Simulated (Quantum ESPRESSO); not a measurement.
Electric field gradients in Li₂ZrN₂

```yaml
crystal:
  lattice:
    - [3.27831, 0.00000, 0.00000]
    - [-1.63916, 2.83910, 0.00000]
    - [0.00000, 0.00000, 5.43381]
  atoms:
    - { symbol: Li, position: [0.66667, 0.33333, 0.38357] }
    - { symbol: Li, position: [0.33333, 0.66667, 0.61643] }
    - { symbol: Zr, position: [0.00000, 0.00000, 0.00000] }
    - { symbol: N, position: [0.66667, 0.33333, 0.77690] }
    - { symbol: N, position: [0.33333, 0.66667, 0.22310] }
```
The geometry is a computed Materials Project entry, not a measured one. It is Li2ZrN2 in P-3m1; whether this form has been observed was not checked. Stability against distortions was not tested. The run has no spin polarisation.

Computed: field gradients by a PBE PAW density (pw.x of a modified build of Quantum ESPRESSO, JTH datasets) with the all-electron reconstruction of Petrilli and co-workers, 25 Ha, k-mesh 8×8×4 through Γ.

| site | site symmetry | Vzz (a.u.) | η_Q | ∣C_Q∣ (MHz) |
|---|---|---|---|---|
| Li (atoms 1, 2) | 3m | under 0.02 | – | under 0.19 (⁷Li) |
| Zr (atom 3) | -3m | 0.222 | 0.00 | 9.18 (⁹¹Zr) |
| N (atoms 4, 5) | 3m | 0.047 | 0.00 | 0.22 (¹⁴N) |

Quadrupole moments taken as inputs (sizes, barn, from the tables of PySCF and pymatgen): ⁷Li 0.0401, ⁹¹Zr 0.176, ¹⁴N 0.0204.

Principal values are ordered |Vxx| ≤ |Vyy| ≤ |Vzz|, η = (Vxx − Vyy)/Vzz, and C_Q = eQVzz/h is given by its size. Cores are frozen. Against all-electron runs on small test molecules, this scheme's |Vzz| missed by under 1 % on N. Zr had no test against all-electron runs.
